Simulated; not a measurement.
Two-dimensional As, first-principles data

As:
```yaml
crystal:
  lattice:
    - [3.62047, 0.00000, 0.00000]
    - [0.00000, 4.77248, 0.00000]
    - [0.00000, 0.00000, 31.00000]
  atoms:
    - { symbol: As, position: [0.00000, 0.92525, 0.53806] }
    - { symbol: As, position: [0.50000, 0.42525, 0.46194] }
    - { symbol: As, position: [0.50000, 0.57475, 0.53806] }
    - { symbol: As, position: [0.00000, 0.07475, 0.46194] }
```
The layer is periodic in x and y and isolated along z.

Method: r²SCAN+D4 (plane waves, PAW). Lattice and atoms are relaxed at this level; other levels are named.

Structure:

- In-plane lattice: a = 3.620 Å, b = 4.772 Å
- Distance between the outermost nuclei: 2.36 Å

Electronic structure:

- Band gap = 1.09 eV (direct)
- Valence-band maximum = at Γ
- Conduction-band minimum = at Γ
- Ionisation potential (Kohn–Sham) = 4.92 eV
- Electron affinity (Kohn–Sham) = 3.83 eV
- Electron effective mass, in the valley at Γ = 1.1 along x, 0.20 along y (mₑ)
- Hole effective mass, in the valley at Γ = 1.7 along x, 0.17 along y (mₑ)
- Electron effective mass with spin–orbit coupling, in the valley at Γ = 1.1 along x, 0.20 along y (mₑ)
- Hole effective mass with spin–orbit coupling, in the valley at Γ = 1.5 along x, 0.17 along y (mₑ)
- Gap with spin–orbit coupling = 1.07 eV

Space group Pmna (puckered black-phosphorus type, centrosymmetric and so non-polar). The layer was typed in or built on a layer type; whether it exists free-standing was not checked. Symmetry was held in the r²SCAN+D4 relaxation; whether a distortion lowers the energy is not shown. Scalar-relativistic: spin–orbit coupling is off unless named, which matters more the heavier the elements.

Potentials: the later of the program's two PAW sets.
